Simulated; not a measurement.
Cs2NaAlH6 in space group Fm-3m (No. 225; Cs on 8c, Na on 4b, Al on 4a, H on 24e) under volume change, r²SCAN in a plane-wave PAW code, atoms relaxed at each volume in a fixed cubic cell.

```tsv
V (Å³/atom)	E − E(relaxed) (meV/atom)	P (GPa)	gap on the k-mesh (eV)
14.433	11.9	2.93	3.06
14.908	5.0	1.79	2.95
15.384	[?]	[?]	[?]
15.860	0.0	-0.01	2.74
16.336	1.1	-0.72	2.65
16.812	4.2	-1.33	2.56
17.287	[?]	[?]	[?]
```

### Question
Complete the blanks.

### Answer

- 15.384, E − E(relaxed) (meV/atom): 1.2
- 15.384, P (GPa): 0.81
- 15.384, gap on the k-mesh (eV): 2.84
- 17.287, E − E(relaxed) (meV/atom): 8.9
- 17.287, P (GPa): -1.84
- 17.287, gap on the k-mesh (eV): 2.47

### Question
What does a third-order Birch–Murnaghan fit give for V₀, B₀ and B′?

### Answer
V₀ = 15.85 Å³/atom, B₀ = 25.5 GPa, B′ = 4.3.

### Question
How does the gap respond to pressure near equilibrium?

### Answer
dE_g/d ln V ≈ -3.2 eV, so dE_g/dP = −(dE_g/d ln V)/B₀ ≈ 130 meV/GPa (for the gap sampled on this mesh).

The workflow started from a Materials Project entry (that database holds measured and hypothetical structures alike); the Crystallography Open Database copy checked does not list it. Its standing as an ambient phase is unchecked. The r²SCAN relaxation kept the symmetry of its start; whether a distortion lowers the energy is not shown. Spin–orbit coupling is left out wherever it is not named.

Potentials: the later of the program's two PAW sets.
